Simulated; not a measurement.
ZrS₂:
```xyz
3
Lattice="3.6350 0.0000 0.0000 -1.8175 3.1480 0.0000 0.0000 0.0000 5.7196" Properties=species:S:1:pos:R:3 pbc="T T T"
Zr     0.0000     0.0000     0.0000
S      1.8175     1.0493     4.2594
S      0.0000     2.0987     1.4602
```

Relaxed with PBE+D3(BJ). Special points in fractions of this cell's reciprocal vectors: Γ (0.000, 0.000, 0.000); M (0.500, 0.000, 0.000); K (0.333, 0.333, 0.000); A (0.000, 0.000, 0.500); L (0.500, 0.000, 0.500); H (0.333, 0.333, 0.500).

Question: List the band energies nearest the valence-band maximum at these points for PBE+D3(BJ) with spin–orbit coupling (plane waves, PAW).

Answer: In eV from the valence-band maximum; about four levels below and three above (degenerate sets whole), none deeper than 8.9 eV; points with the same levels are listed once.

| k | below | above |
|---|---|---|
| Γ | -0.21 -0.21 0.00 0.00 | 1.39 1.39 1.40 1.40 |
| M | -2.19 -2.19 -1.48 -1.48 | 0.85 0.85 3.17 3.17 |
| K | -2.31 -2.31 -1.59 -1.59 | 2.08 2.08 3.02 3.02 |
| A | -0.50 -0.50 -0.42 -0.42 | 1.34 1.34 1.35 1.35 |
| L | -1.10 -1.10 -0.86 -0.86 | 0.65 0.65 3.16 3.16 |
| H | -2.01 -2.01 -2.00 -2.00 | 2.21 2.21 2.62 2.62 |

Space group P-3m1 (CdI2 type). Symmetry was held in the PBE+D3(BJ) relaxation. No spin polarisation was allowed.

Potentials: the later of the program's two PAW sets.
